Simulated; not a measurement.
YN (rock salt, Fm-3m) under volume change, plane-wave PAW PBE, scaled uniformly.

```json
[
 {"V (Å³/atom)": "13.432", "E − E(relaxed) (meV/atom)": "70.0", "P (GPa)": "18.34", "gap on the k-mesh (eV)": "0.03"},
 {"V (Å³/atom)": "13.875", "E − E(relaxed) (meV/atom)": "29.4", "P (GPa)": "11.24", "gap on the k-mesh (eV)": "0.10"},
 {"V (Å³/atom)": "14.317", "E − E(relaxed) (meV/atom)": "6.9", "P (GPa)": "5.18", "gap on the k-mesh (eV)": "0.16"},
 {"V (Å³/atom)": "14.760", "E − E(relaxed) (meV/atom)": "0.0", "P (GPa)": "0.00", "gap on the k-mesh (eV)": "0.21"},
 {"V (Å³/atom)": "15.203", "E − E(relaxed) (meV/atom)": "___", "P (GPa)": "___", "gap on the k-mesh (eV)": "___"},
 {"V (Å³/atom)": "15.646", "E − E(relaxed) (meV/atom)": "23.8", "P (GPa)": "-8.21", "gap on the k-mesh (eV)": "0.30"},
 {"V (Å³/atom)": "16.089", "E − E(relaxed) (meV/atom)": "___", "P (GPa)": "___", "gap on the k-mesh (eV)": "___"}
]
```

Problem. Some entries are withheld; supply them.

Solution. 
- 16.089, E − E(relaxed) (meV/atom): 51.1
- 16.089, P (GPa): -11.44
- 16.089, gap on the k-mesh (eV): 0.34
- 15.203, E − E(relaxed) (meV/atom): 6.2
- 15.203, P (GPa): -4.43
- 15.203, gap on the k-mesh (eV): 0.26

Problem. What does a third-order Birch–Murnaghan fit give for V₀, B₀ and B′?

Solution. V₀ = 14.76 Å³/atom, B₀ = 159 GPa, B′ = 4.2.

The PBE relaxation started from an FeSi-type cell and ended in the more symmetric rock-salt structure. No spin polarisation was allowed. The volume moved by 18 % from the start of the relaxation. Spin–orbit coupling is left out wherever it is not named.

Potentials: the later of the program's two PAW sets.
